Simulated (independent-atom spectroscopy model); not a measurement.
# Electron backscattering and penetration of Pr₂Pd₂Pb

Material: Pr₂Pd₂Pb, density 9.791 g/cm³ (from a cell in the Crystallography Open Database). Monte Carlo simulation with 6000 electron tracks, free-atom Dirac elastic cross sections and the Joy-Luo stopping power; no straggling, secondaries or channelling.

Beam tilt 45° from the normal.

| beam (keV) | backscatter coefficient | mean exit energy / beam energy | depth holding 99 % of tracks (nm) | median deposition depth (nm) | radius holding 90 % of exits (nm) |
| --- | --- | --- | --- | --- | --- |
| 7 | 0.51 | 0.78 | 180 | 49 | 100 |
| 30 | 0.54 | 0.80 | 1800 | 500 | 1000 |
| 50 | 0.55 | 0.80 | 4100 | 1100 | 2200 |

Run: 2.2 s of CPU time on 1 thread of Intel(R) Xeon(R) Processor @ 2.60GHz (shared host), peak memory 0.87 GiB.
